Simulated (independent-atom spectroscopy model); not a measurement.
Calculated for a thin film: kinematic factor at the mean atomic weight, Rutherford cross section in the laboratory frame with L'Ecuyer screening, area = atoms × cross section. Energy loss, isotope splitting and nuclear resonances are left out, resolution is ideal, and atoms about as light as the ion give no peak. Conditions: 0.1 MeV ¹H ions, scattering angle 120°.

Task: Which composition gives this spectrum?

```
energy (keV)  relative intensity
        88.3                 2.2
        95.4                25.2
        97.9               100.0
```

In this model the signal per atom, relative to the largest, is 0.0445 for the peak at 88.3, 0.252 for the peak at 95.4, 1.00 for the peak at 97.9.

A. NdMgCu₄
B. NdMg₂Cu₉
C. Nd₂Mg₂Cu₃
D. Nd₂MgCu₂

Result: D. Assignments: 88.3 Mg, 95.4 Cu, 97.9 Nd. Intensity over signal per atom gives Mg 2.2/0.0445 ≈ 50, Cu 25.2/0.252 ≈ 100, Nd 100.0/1.00 ≈ 100, in the ratio 1 : 2 : 2.
